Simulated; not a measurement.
Level of theory: DFT PBE, scalar-relativistic, plane waves, PAW.

These are static lattice energies at zero pressure. The comparison covers the computed candidates alone. The k mesh leaves about 4 meV/atom of noise in metals. Spin–orbit coupling is left out. No run is spin-polarised.

**Question.** Which is lower for YPt₃, the Ni3Sn (D0_19) or the Cu3Au (L1_2) structure, and by how much?

**Answer.** The Cu3Au (L1_2) structure, by 55 meV/atom. It takes 17.5 Å³/atom against 17.8.

**Question.** Which is lower for YPt₃, the Cu3Au (L1_2) or the A15 structure, and by how much?

**Answer.** The Cu3Au (L1_2) structure, by 330 meV/atom. It takes 17.5 Å³/atom against 18.6.

**Question.** Which is lower for YPt₃, the Ni3Sn (D0_19) or the A15 structure, and by how much?

**Answer.** The Ni3Sn (D0_19) structure, by 275 meV/atom. It takes 17.8 Å³/atom against 18.6.

Cost: 8 of the runs behind this (PBE cell relaxation) took 13 s to 1.9 min of wall time each (median 42 s), on 1 to 4 threads of Arm Neoverse V1 or Intel Xeon 6975P-C (Granite Rapids), where recorded. Some hosts were shared, so the times are rough. The program was a development build.
